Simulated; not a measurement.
Input:

Cu₃N:
```cif
data_Cu12N4
_chemical_formula_sum 'N4 Cu12'
_space_group_name_H-M_alt 'Fm-3m'
_space_group_IT_number 225
_space_group_name_Hall '-F 4 2 3'
_cell_length_a 5.47856
_cell_length_b 5.47856
_cell_length_c 5.47856
_cell_angle_alpha 90.000
_cell_angle_beta 90.000
_cell_angle_gamma 90.000
loop_
_atom_site_label
_atom_site_type_symbol
_atom_site_symmetry_multiplicity
_atom_site_Wyckoff_symbol
_atom_site_fract_x
_atom_site_fract_y
_atom_site_fract_z
_atom_site_occupancy
N1 N 4 a 0.00000 0.00000 0.00000 1
Cu1 Cu 4 b 0.50000 0.50000 0.50000 1
Cu2 Cu 8 c 0.25000 0.25000 0.25000 1
```
(The calculation used a cell of 4 atoms; values per cell refer to that cell.)

This is the PBEsol-relaxed structure.

All from plane-wave PAW PBEsol, unless another level is named. Estimate the electronic character.

metallic (no gap).

And the density of states at the Fermi level?

0.69 states/eV per atom (mean over ±0.08 eV).

What about the formation energy from the elements (no fitted shifts)?

0.93 eV/atom.

A made-up cell: these elements were put on the sites of a structure type; neither database checked (COD, Materials Project) lists it. COD files the formula under space group No. 221, so this cell is another polymorph or a model. Its standing as an ambient phase is unchecked. Symmetry was held in the PBEsol relaxation. At this level the phase is dynamically unstable (imaginary phonons). No spin polarisation was allowed. The references are the lowest solids computed at this level, not always the standard phases (solids in place of the gases).

Potentials: the earlier of the program's two PAW sets. The files were generated under PBE; for other functionals the program regenerates the frozen cores, and for LDA and PBEsol the local potential too.
